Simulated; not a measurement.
Hf2CO2:
```yaml
crystal:
  lattice:
    - [3.27420, 0.00000, 0.00000]
    - [-1.63710, 2.83554, 0.00000]
    - [0.00000, 0.00000, 36.00000]
  atoms:
    - { symbol: O, position: [0.33333, 0.66667, 0.43574] }
    - { symbol: Hf, position: [0.66667, 0.33333, 0.46169] }
    - { symbol: C, position: [0.00000, 0.00000, 0.50000] }
    - { symbol: Hf, position: [0.33333, 0.66667, 0.53831] }
    - { symbol: O, position: [0.66667, 0.33333, 0.56426] }
```
The layer is periodic in x and y and isolated along z.

Relaxed with PBE. Special points in fractions of this cell's reciprocal vectors: Γ (0.000, 0.000, 0.000); M (0.500, 0.000, 0.000); K (0.333, 0.333, 0.000).

Problem. List the band energies nearest the valence-band maximum at these points for the unnamed program at the PBE with spin–orbit coupling level (PAW).

Solution. In eV from the valence-band maximum; about four levels below and three above (degenerate sets whole), none deeper than 8.9 eV; points with the same levels are listed once.

```
k                    below                          above
-  -----------------------  -----------------------------
Γ    -0.08 -0.08 0.00 0.00            2.14 2.14 2.20 2.20
M  -1.54 -1.54 -1.14 -1.14            0.95 0.95 3.47 3.47
K  -2.47 -2.47 -2.33 -2.33  2.53 2.53 3.50 3.50 3.51 3.51
```

Space group P-3m1 (M2XT2 MXene (fcc sites)-type). The layer was typed in or built on a layer type; whether it exists free-standing was not checked. The PBE relaxation kept the symmetry of its start; whether a distortion lowers the energy is not shown. The run is not spin-polarised.

Potentials: the later of the program's two PAW sets.
